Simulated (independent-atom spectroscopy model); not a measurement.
## Angle-resolved photoemission from 4.6 nm Nb₂O₅ on GaN

Model calculation of the angle-resolved photoelectron peak ratio of a uniform film on a substrate, with effective attenuation lengths from TPP-2M inelastic mean free paths (nominal band gaps) corrected for elastic scattering by the single-scattering albedo, Dirac-Hartree-Slater cross sections, magic-angle geometry in the dipole approximation. Angles are from the surface normal. Film Nb₂O₅ (4.41 g/cm³) on GaN (6.15 g/cm³), photon energy 1486.7 eV, peaks O 1s (film) and Ga 2p3/2 (substrate).

Attenuation lengths: 1.69 nm for the film peak in the film, 0.801 nm for the substrate peak in the film and 0.707 nm in the substrate.

The ratio is R = R∞·[1 − exp(−d/(L_f cos θ))]/exp(−d/(L_s cos θ)), with L_f and L_s the first two lengths and R∞ = 0.3682 the ratio of the bulk signals, which holds the third.

| emission angle (°) | film/substrate ratio |
| --- | --- |
| 0 | 107 |
| 10 | 118 |
| 20 | 157 |
| 30 | 267 |
